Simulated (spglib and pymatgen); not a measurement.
```
MgS
1.0
    0.00000     2.60440     2.60440
    2.60440     0.00000     2.60440
    2.60440     2.60440     0.00000
Mg S
1 1
Direct
  0.00000   0.00000   0.00000
  0.50000   0.50000   0.50000
```

### Question
Give the reciprocal lattice vectors (with 2π) and the volume of the Brillouin zone.

### Answer
rows in 1/Å:
```
-1.2063   1.2063   1.2063
 1.2063  -1.2063   1.2063
 1.2063   1.2063  -1.2063
```

Zone volume 7.021 Å⁻³.

### Question
How many irreducible k-points remain of a Γ-centred 7×7×7 mesh, with time reversal?

### Answer
20 of 343.

### Question
Which high-symmetry points and path would a band plot use?

### Answer
This is not unique; one that fits is the path of Hinuma et al. (seekpath, lattice type cF2): Γ–X, X–U, K–Γ, Γ–L, L–W, W–X.

| point | k1 | k2 | k3 |
|---|---|---|---|
| Γ | 0.0000 | 0.0000 | 0.0000 |
| X | 0.5000 | 0.0000 | 0.5000 |
| U | 0.6250 | 0.2500 | 0.6250 |
| K | 0.3750 | 0.3750 | 0.7500 |
| L | 0.5000 | 0.5000 | 0.5000 |
| W | 0.5000 | 0.2500 | 0.7500 |

The structure is the DFT-relaxed one (GGA, GGA+U or r2SCAN) of Materials Project entry mp-1315. By spglib and pymatgen, symprec 0.01 Å.
